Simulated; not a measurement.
Al$_{2}$O$_{3}$ (space group R-3)

```xyz
10
Lattice="2.3856 1.3773 4.4308 -2.3856 1.3773 4.4308 0.0000 -2.7547 4.4308" Properties=species:S:1:pos:R:3 pbc="T T T"
Al     0.0000     0.0000     0.0000
Al     0.0000     0.0000     6.6462
Al     0.0000     0.0000     4.0718
Al     0.0000     0.0000     9.2206
O     -1.4604    -0.0531     7.8644
O      1.4604     0.0531     5.4280
O      0.6843     1.2913     7.8644
O     -0.6843    -1.2913     5.4280
O      0.7762    -1.2382     7.8644
O     -0.7762     1.2382     5.4280
```

The atoms are displaced by Q × the pattern below (from a DFPT mode at Γ, largest move 1; Q in Å), at fixed cell.

```json
[
 {"atom": "Al1", "x": "0.000", "y": "0.000", "z": "-0.466"},
 {"atom": "Al2", "x": "0.000", "y": "0.000", "z": "0.322"},
 {"atom": "Al3", "x": "0.000", "y": "0.000", "z": "-0.590"},
 {"atom": "Al4", "x": "0.000", "y": "0.000", "z": "-0.590"},
 {"atom": "O5", "x": "-0.858", "y": "0.353", "z": "0.372"},
 {"atom": "O6", "x": "-0.858", "y": "0.353", "z": "0.372"},
 {"atom": "O7", "x": "0.735", "y": "0.567", "z": "0.372"},
 {"atom": "O8", "x": "0.735", "y": "0.567", "z": "0.372"},
 {"atom": "O9", "x": "0.123", "y": "-0.920", "z": "0.372"},
 {"atom": "O10", "x": "0.123", "y": "-0.920", "z": "0.372"}
]
```

Method: LDA (plane waves to 420 eV, PAW, scalar-relativistic). k mesh 8×8×8 (Γ-centred), Fermi-Dirac smearing 0.05 eV. Energies are smeared free energies. Al2O3 was relaxed with its symmetry unable to fall. This structure of Al2O3 comes from the Materials Project and wasn't matched to a measured cell, so whether it has been observed is unchecked; the measured ambient cells at hand have space group No. 167. The zero of ΔE is the undisplaced structure.

```json
[
 {"Q (Å)": "-0.180", "ΔE (meV/cell)": "3877"},
 {"Q (Å)": "-0.150", "ΔE (meV/cell)": "2684"},
 {"Q (Å)": "-0.120", "ΔE (meV/cell)": "1713"},
 {"Q (Å)": "-0.090", "ΔE (meV/cell)": "withheld"},
 {"Q (Å)": "-0.060", "ΔE (meV/cell)": "427"},
 {"Q (Å)": "-0.030", "ΔE (meV/cell)": "107"},
 {"Q (Å)": "0.000", "ΔE (meV/cell)": "0"},
 {"Q (Å)": "0.030", "ΔE (meV/cell)": "107"},
 {"Q (Å)": "0.060", "ΔE (meV/cell)": "427"},
 {"Q (Å)": "0.090", "ΔE (meV/cell)": "withheld"},
 {"Q (Å)": "0.120", "ΔE (meV/cell)": "1713"},
 {"Q (Å)": "0.150", "ΔE (meV/cell)": "2684"},
 {"Q (Å)": "0.180", "ΔE (meV/cell)": "3877"}
]
```

Q: Fit an even polynomial form (powers 2, 4) to the given rows and predict ΔE at Q = 0.090.

A: Least squares on the 11 given rows: ΔE = (118400)·Q² + (38180)·Q⁴, in meV/cell with Q in Å; root-mean-square residual 0.5 meV/cell. At 0.090 the fit gives 962 meV/cell; the calculation gives 962 meV/cell, the same to the digits shown. The quadratic term alone would give 959 meV/cell.

(A displaced cell: forces are minus the slopes of the energy, force constants its curvatures, and phonons follow from these.)
